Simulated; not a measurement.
Property card for K₄Br₂O

K₄Br₂O:
```
K4Br2O
1.0
   -2.57082     2.57082     8.26215
    2.57082    -2.57082     8.26215
    2.57082     2.57082    -8.26215
K Br O
4 2 1
Direct
  0.15439   0.15439   0.00000
  0.84561   0.84561   0.00000
  0.50000   0.00000   0.50000
  0.00000   0.50000   0.50000
  0.35594   0.35594   0.00000
  0.64406   0.64406   0.00000
  0.00000   0.00000   0.00000
```

Space group I4/mmm (No. 139); conventional cell a = b = 5.1416 Å, c = 16.5243 Å, α = β = γ = 90.00°.

Method: DFT-r²SCAN with PAW potentials. Structure relaxed to zero pressure with the same functional. Other levels are named where they apply.

### Cell and energy

```
Property                                                       Value
-----------------------------------------------------  -------------
Volume per atom                                             31.20 Å³
Density                                                   2.53 g/cm³
Formation energy from the elements (no fitted shifts)  -1.64 eV/atom
```

### Electronic structure

```
Property                                                                          Result
------------------------------------------------  --------------------------------------
Band gap                                                                1.41 eV (direct)
Valence-band maximum                                                                at Γ
Conduction-band minimum                                                             at Γ
Electron effective mass                           0.40, 0.40, 0.45 mₑ (principal values)
Electron effective mass with spin–orbit coupling  0.40, 0.40, 0.45 mₑ (principal values)
Hole effective mass, band 1 of 2 at the edge                4.8 along x, 23 along z (mₑ)
Hole effective mass, band 2 of 2 at the edge               0.61 along x, 23 along z (mₑ)
Hole effective mass with spin–orbit coupling          1.1, 1.1, 22 mₑ (principal values)
HSE06 gap on the r²SCAN cell                                                     2.19 eV
Gap with spin–orbit coupling                                                     1.40 eV
```

### Mechanics

```
Item                                   Value
----------------------------------  --------
Bulk modulus (Birch–Murnaghan fit)  18.0 GPa
Pressure derivative B′                   5.2
```

### Charges

```
Item                                          Result
-------------  -------------------------------------
Bader charges  K +0.79 to +0.83, Br -0.86, O -1.52 e
```

The first step of the workflow began from a Materials Project structure, measured or hypothetical; the Crystallography Open Database files this formula in space group No. 139, but the cells were not matched. Its standing as an ambient phase is unchecked. Symmetry was held in the r²SCAN relaxation; whether a distortion lowers the energy is not shown. The references are the lowest solids computed at this level, not always the standard phases (solids in place of the gases). Scalar-relativistic: spin–orbit coupling is off unless named, which matters more the heavier the elements.

Potentials: the later of the program's two PAW sets.
